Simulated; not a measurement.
SiGeC2:
```
CELL_PARAMETERS angstrom
      3.15602     0.00000     0.00000
      0.00000     3.15602     0.00000
      0.00000     0.00000     4.45312
ATOMIC_POSITIONS crystal
  Si 0.00000 0.00000 0.00000
  C  0.50000 0.00000 0.23635
  Ge 0.50000 0.50000 0.50000
  C  0.00000 0.50000 0.76365
```

Cartesian axes are those of the cell as given.

### Question
Give the high-frequency dielectric tensor and the Born effective charge tensors of the independent atoms from DFPT, DFT-PBEsol with PAW potentials.

### Answer

ε∞:
```
7.58  0.00  0.00
0.00  7.58  0.00
0.00  0.00  7.63
```
Z* of atom 1 (Si), rows: field, columns: displacement, in e:
```
2.73  0.00  0.00
0.00  2.73  0.00
0.00  0.00  2.81
```
Z* of atom 2 (C), rows: field, columns: displacement, in e:
```
-2.69   0.00   0.00
 0.00  -2.57   0.00
 0.00   0.00  -2.67
```
Z* of atom 3 (Ge), rows: field, columns: displacement, in e:
```
2.54  0.00  0.00
0.00  2.54  0.00
0.00  0.00  2.53
```

Space group P-4m2. The start of the workflow was typed in or built on a structure type; neither database checked (COD, Materials Project) lists it. Whether it is the stable phase at ambient conditions was not checked. Symmetry was held in the PBEsol relaxation; of distortions, only those at the zone centre were tested. Scalar-relativistic: spin–orbit coupling is off unless named, which matters more the heavier the elements.

Potentials: the earlier of the program's two PAW sets. The files were generated under PBE; for other functionals the program regenerates the frozen cores, and for LDA and PBEsol the local potential too.
